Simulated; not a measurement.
An input:

Input:
```yaml
crystal:
  lattice:
    - [3.2046980871, 0.0, 0.0]
    - [-1.6023490436, 2.7753499549, 0.0]
    - [0.0, 0.0, 5.0672163372]
  atoms:
    - { symbol: Hf, position: [0.3333333333, 0.6666666667, 0.75] }
    - { symbol: Hf, position: [0.6666666667, 0.3333333333, 0.25] }
kpoints:
  mp_grid: { grid: [15, 15, 8] }
  band_path:
    path:
      - [[0.0, 0.0, 0.0], [0.5, 0.0, 0.0], [0.3333333333, 0.3333333333, 0.0], [0.0, 0.0, 0.0], [0.0, 0.0, 0.5], [0.5, 0.0, 0.5], [0.3333333333, 0.3333333333, 0.5], [0.0, 0.0, 0.5]]  # Γ-M-K-Γ-A-L-H-A
      - [[0.5, 0.0, 0.5], [0.5, 0.0, 0.0]]  # L-M
      - [[0.3333333333, 0.3333333333, 0.5], [0.3333333333, 0.3333333333, 0.0]]  # H-K
    npoints: 12
basis: { xc_grid: 2 }
hamiltonian:
  xc: pbe
  pseudopotentials: { paw: { folder: ./paw }, kind: paw }
scf:
  n_extra_bands: 8
  convergence: { dr2_threshold: 0.0000000001 }
  occupations: { method: gaussian, width: 0.1 }
checkpoint: { write: metal.run }
output:
  forces: true
  stress: true
  eigenvalues: true
  cutoff_correction: 700 eV
  dos:
    e_range: [-15.0, 12.0]
    de: 0.05
    nscf_kmesh: { grid: [22, 22, 12] }
    projected: { site_lists: { cell: [Hf] } }
```

**Question.** How many symmetry operations and irreducible k-points will the run report?

**Answer.** 24 operations, 135 of 1800 k-points.

**Question.** With a cutoff of 420 eV, how many plane waves at Γ?

**Answer.** 881.

It took roughly 40 core-seconds on shared server cores.

Space group P6_3/mmc (hcp (Mg type)). The cell was relaxed with PBE under the symmetry of its start. The run is not spin-polarised. Spin–orbit coupling is left out wherever it is not named.

Potentials: the earlier of the program's two PAW sets.

The program is a plane-wave DFT code.
